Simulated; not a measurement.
Polymorphs of AlN, each relaxed with LDA in a plane-wave PAW code:

A: wurtzite (P6_3mc)
a = b = 3.0886 Å, c = 4.9432 Å, α = β = 90.00°, γ = 120.00°

```json
[
 {"atom": "Al", "site": "2b", "symmetry": "3m.", "x": "0.6667", "y": "0.3333", "z": "0.4990"},
 {"atom": "N", "site": "2b", "symmetry": "3m.", "x": "0.3333", "y": "0.6667", "z": "0.3810"}
]
```

B: rock salt (Fm-3m)
a = b = c = 4.0102 Å, α = β = γ = 90.00°

```tsv
atom	site	symmetry	x	y	z
Al	4b	m-3m	0.5000	0.5000	0.5000
N	4a	m-3m	0.0000	0.0000	0.0000
```

Rank these by energy per atom at 0 K (lowest first), as LDA gives it.

A (+0 meV/atom), B (+97 meV/atom)

Give each one's gap.

A 4.42 eV; B 4.71 eV.

Not the usual ambient phase: B. All cells were relaxed under the symmetry of their starts (and spin orders); stability against distortions was not tested throughout.

Energies hold the estimated change up to a 700 eV cutoff; steps of a few meV lie near the error of the meshes.

Potentials: the earlier of the program's two PAW sets. The files were generated under PBE; for other functionals the program regenerates the frozen cores, and for LDA and PBEsol the local potential too.
